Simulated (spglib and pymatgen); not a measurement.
```cif
data_Si2V6
_chemical_formula_sum 'V6 Si2'
_space_group_name_H-M_alt 'Pm-3n'
_space_group_IT_number 223
_space_group_name_Hall '-P 4n 2 3'
_cell_length_a 4.68366
_cell_length_b 4.68366
_cell_length_c 4.68366
_cell_angle_alpha 90.000
_cell_angle_beta 90.000
_cell_angle_gamma 90.000
loop_
_atom_site_label
_atom_site_type_symbol
_atom_site_symmetry_multiplicity
_atom_site_Wyckoff_symbol
_atom_site_fract_x
_atom_site_fract_y
_atom_site_fract_z
_atom_site_occupancy
V1 V 6 c 0.00000 0.50000 0.25000 1
Si1 Si 2 a 0.00000 0.00000 0.00000 1
```

Task: Which lines does a powder of this crystal give with Mo Kα radiation (λ = 0.71073 Å)?

Result: Simulated powder pattern, Mo Kα, λ = 0.71073 Å (kinematic, ideal powder, no thermal factors, no anomalous dispersion; the 30 strongest lines at most, above 1 %, up to 2θ = 45°):

```csv
2θ (°),I/Imax (%),hkl
12.32,8.0,(110)
17.46,21,(200)
19.54,100,(210)
21.42,47,(211)
24.78,1.0,(220)
27.77,1.3,(310)
30.48,11,(222)
31.75,20,(320)
32.99,23,(321)
35.34,11,(400)
39.67,6.0,(420)
40.69,16,(421)
41.69,5.0,(332)
```

The structure is the DFT-relaxed one (GGA, GGA+U or r2SCAN) of Materials Project entry mp-2567. Worked out with spglib and pymatgen to 0.01 Å.
